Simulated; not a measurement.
**SiW, first-principles data**

SiW:
Space group Pm-3m (No. 221); a = 3.0309 Å, b = 3.0309 Å, c = 3.0309 Å, α = 90.00°, β = 90.00°, γ = 90.00°

```csv
atom,site,symmetry,x,y,z
W,1a,m-3m,0.0000,0.0000,0.0000
Si,1b,m-3m,0.5000,0.5000,0.5000
```

Space group Pm-3m (No. 221), CsCl type; conventional cell a = 3.0309 Å, b = 3.0309 Å, c = 3.0309 Å, α = 90.00°, β = 90.00°, γ = 90.00°.

Method: PBEsol (plane waves, PAW). Geometry: relaxed at this level of theory. Other levels are named where they apply.

Cell and energy:

Volume per atom: 13.92 Å³
Density: 12.64 g/cm³
Formation energy from the elements (no fitted shifts): 48 meV/atom

Electronic structure:

* **Electronic character**: metallic (no gap)
* **Density of states at the Fermi level**: 1.4 states/eV per atom (mean over ±0.08 eV)
* **Gap with spin–orbit coupling**: none (metallic)

Mechanics:

* **Bulk modulus (Birch–Murnaghan fit)**: 250 GPa
* **Pressure derivative B′**: 4.3
* **Elastic constants (relaxed ions, GPa)**: C11 = 292, C12 = 225, C44 = 99.0
* **Mechanical stability**: stable (all eigenvalues of C positive)
* **Hill bulk and shear moduli**: 247 and 64.1 GPa
* **Young's modulus**: 177 GPa
* **Poisson's ratio**: 0.38
* **Debye temperature from the elastic constants**: 315 K

Phonons:

- Highest zone-centre frequency = 284 cm⁻¹
- Zone-centre stability = no imaginary mode at Γ

A made-up cell: these elements were put on the sites of a structure type; neither database checked (COD, Materials Project) lists it. Whether it is the stable phase at ambient conditions was not checked. The PBEsol relaxation kept the symmetry of its start. The run is not spin-polarised. As this level gives no gap, shear constants depend on the k-mesh and smearing (Fermi–Dirac, 0.1 eV here). As this level gives no gap, phonon frequencies hold no LO–TO term and depend on the k-mesh and smearing (Fermi–Dirac, 0.1 eV here). On the denser mesh and wider smearing of the elastic run this cell carries a stress of 0.4 GPa. The references are the lowest solids computed at this level, not always the standard phases. Scalar-relativistic: spin–orbit coupling is off unless named, which matters more the heavier the elements.

Potentials: the earlier of the program's two PAW sets. The files were generated under PBE; for other functionals the program regenerates the frozen cores, and for LDA and PBEsol the local potential too.
